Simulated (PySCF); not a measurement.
**Cl3Ti (SMILES [Cl][Ti]([Cl])[Cl], multiplicity 2): properties at several levels of theory**

**Molecular properties.** Dipole moment: 0.00 D (M06-2X/def2-TZVPD, PySCF) [1]. Dipole moment: 0.00 D (PBE/def2-TZVPD, PySCF) [2]. Dipole moment: 0.00 D (ωB97X/def2-TZVPD, PySCF) [2]. Mean static polarisability: 74.2 bohr³ (M06-2X/def2-TZVPD, PySCF) [1]. Mean static polarisability: 83.5 bohr³ (PBE/def2-TZVPD, PySCF) [2]. Mean static polarisability: 75.8 bohr³ (ωB97X/def2-TZVPD, PySCF) [2].

[1] gas phase, geometry r2SCAN-D4/def2-SVP. [2] gas phase, geometry PBE0-D3(BJ)/def2-SVP.

Each value carries the errors of the level beside it; levels differ from row to row.
